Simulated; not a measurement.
InRu₃N (anti-perovskite, Pm-3m), PBEsol in a plane-wave PAW code, all energies at zero smearing, with the estimated change up to a 700 eV cutoff added, with one set of potentials and settings (totals compare only within such a set). Cell of 5 atoms (1 In, 3 Ru, 1 N): -23353.383 eV.

```csv
element,reference phase,E (eV/atom)
In,"I4/mmm, 1 atoms in the cell",-5525.4724
Ru,"P6_3/mmc, 2 atoms in the cell",-5816.5470
N,"Pa-3, 8 atoms in the cell",-378.4910
```

Formation energy per atom, worked out: (-23353.383 − 1×(-5525.4724) − 3×(-5816.5470) − 1×(-378.4910))/5 = 0.044 eV/atom (4 kJ per mol of atoms), at 0 K, without zero-point energy or fitted corrections.

The start of the workflow was typed in or built on a structure type; neither database checked (COD, Materials Project) lists it. Whether it is the stable phase at ambient conditions was not checked. The PBEsol relaxation kept the symmetry of its start; whether a distortion lowers the energy is not shown. The workflow began spin-polarised and lost its moments. The references are the lowest solids computed at this level, not always the standard phases (solids in place of the gases).

Potentials: the earlier of the program's two PAW sets. The files were generated under PBE; for other functionals the program regenerates the frozen cores, and for LDA and PBEsol the local potential too.
